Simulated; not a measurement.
### Question
TaSi2 in space group P6_222 (No. 180; Ta on 3c, Si on 6i) is relaxed with plane-wave PAW r²SCAN. What lattice parameters of the conventional cell result?

### Answer
a = 4.780 Å, c = 6.554 Å.

### Question
Give the free coordinates with the occupied sites.

### Answer
In one choice of origin and axes:

```tsv
atom	site	symmetry	x	y	z
Ta	3c	222	0.5000	0.0000	0.0000
Si	6i	..2	0.1582	0.3164	0.0000
```

### Question
Is it a metal or does it have a gap at this level?

### Answer
No gap at this level.

Symmetry was held in the r²SCAN relaxation. The run is not spin-polarised. Spin–orbit coupling is left out wherever it is not named.

Potentials: the later of the program's two PAW sets.
